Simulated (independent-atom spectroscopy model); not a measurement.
Ag₂PHO₄: electron backscattering and penetration

Material: Ag₂PHO₄, density 4.998 g/cm³ (from a DFT-relaxed cell). Monte Carlo simulation with 6000 electron tracks, free-atom Dirac elastic cross sections and the Joy-Luo stopping power; no straggling, secondaries or channelling.

Beam tilt 0° from the normal.

| beam (keV) | backscatter coefficient | mean exit energy / beam energy | depth holding 99 % of tracks (nm) | median deposition depth (nm) | radius holding 90 % of exits (nm) |
| --- | --- | --- | --- | --- | --- |
| 20 | 0.31 | 0.69 | 1800 | 570 | 1000 |
| 25 | 0.31 | 0.70 | 2600 | 820 | 1500 |
| 30 | 0.31 | 0.70 | 3600 | 1100 | 2000 |

Run: 2.3 s of CPU time on 1 thread of Intel(R) Xeon(R) Processor @ 2.60GHz (shared host), peak memory 0.87 GiB.
